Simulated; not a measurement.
A starting guess for Ag:

```xyz
1
Lattice="0.0000 2.0450 2.0450 2.0450 0.0000 2.0450 2.0450 2.0450 0.0000" Properties=species:S:1:pos:R:3 pbc="T T T"
Ag     0.0000     0.0000     0.0000
```

### Question
What pressure does plane-wave PAW r²SCAN find here?

### Answer
1.1 GPa.

### Question
Cell and atoms are relaxed under the start's symmetry. What changes?

### Answer
The volume grows by 1.1 % and the energy changes by -1 meV/atom; space group Fm-3m. Structure at the end of this first relaxation, on a 14×14×14 k-mesh:
```xyz
1
Lattice="0.0000 2.0524 2.0524 2.0524 0.0000 2.0524 2.0524 2.0524 0.0000" Properties=species:S:1:pos:R:3 pbc="T T T"
Ag     0.0000     0.0000     0.0000
```

The r²SCAN relaxation kept the symmetry of its start. No spin polarisation was allowed.

Potentials: the later of the program's two PAW sets.
